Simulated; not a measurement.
BeS:
```
CELL_PARAMETERS angstrom
      2.89467     0.00000     0.00000
      0.00000     2.89467     0.00000
      0.00000     0.00000     2.89467
ATOMIC_POSITIONS crystal
  Be 0.00000 0.00000 0.00000
  S  0.50000 0.50000 0.50000
```

Relaxed with PBEsol.

Task: Decompose the optical modes at the zone centre into irreducible representations, and say which are infrared and Raman allowed.

Result: Point group m-3m: Γ_opt = T1u. Infrared: T1u. Raman: none.

Task: Assign frequencies (DFPT, DFT-PBEsol with PAW potentials).

Result: T1u 306i cm⁻¹.

Space group Pm-3m (CsCl type). The cell is a constructed one: a structure type filled with these elements; neither database checked (COD, Materials Project) lists it. COD files the formula under space group No. 216, so this cell is another polymorph or a model. Its standing as an ambient phase is unchecked. Symmetry was held in the PBEsol relaxation. At this level the phase is dynamically unstable (imaginary phonons). As this level gives no gap, phonon frequencies hold no LO–TO term and depend on the k-mesh and smearing (Fermi–Dirac, 0.1 eV here).

Potentials: the earlier of the program's two PAW sets. The files were generated under PBE; for other functionals the program regenerates the frozen cores, and for LDA and PBEsol the local potential too.
